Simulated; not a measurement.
Rh:
```
Rh
1.0
    2.57524     0.00000     0.00000
   -1.28762     2.23023     0.00000
    0.00000     0.00000    26.00000
Rh
1
Direct
  0.00000   0.00000   0.50000
```
The run is spin-polarised; directions of the spins, atom by atom: ↑.
Free-standing layer in the xy plane with vacuum along z and no interaction between images.

In-plane strain on the PBE-relaxed layer, atoms relaxed; the unnamed program at the PBE level (PAW). Strained cells keep their symmetry and size, so buckling under compression is not allowed; words on stability below refer to the unstrained layer.

```csv
strain x / y (%),ΔE (meV/atom),tension xx (N/m),tension yy (N/m),work function (eV)
-4 / -4,106.9,-8.28,-8.28,5.82
-2 / -2,(withheld),(withheld),(withheld),(withheld)
-1 / 0,2.2,-1.24,-0.56,5.67
0 / 0,0.0,0.00,0.00,5.66
1 / 0,2.1,1.15,0.55,5.65
2 / 2,23.7,3.13,3.13,5.63
4 / 4,(withheld),(withheld),(withheld),(withheld)
```

Complete the blanks.


- -2 / -2, ΔE (meV/atom): 25.9
- -2 / -2, tension xx (N/m): -3.70
- -2 / -2, tension yy (N/m): -3.70
- -2 / -2, work function (eV): 5.72
- 4 / 4, ΔE (meV/atom): 88.2
- 4 / 4, tension xx (N/m): 5.48
- 4 / 4, tension yy (N/m): 5.48
- 4 / 4, work function (eV): 5.60

Space group P6/mmm (flat triangular-type). The layer was typed in or built on a layer type; whether it exists free-standing was not checked. It is flat by the symmetry kept. The PBE relaxation kept the symmetry of its start; whether a distortion lowers the energy is not shown. The final state is ferromagnetic, chosen from 2 collinear starts compared on coarse meshes (ties went to the first, and starts can fall back to one state), not a proven ground state.

Potentials: the later of the program's two PAW sets.
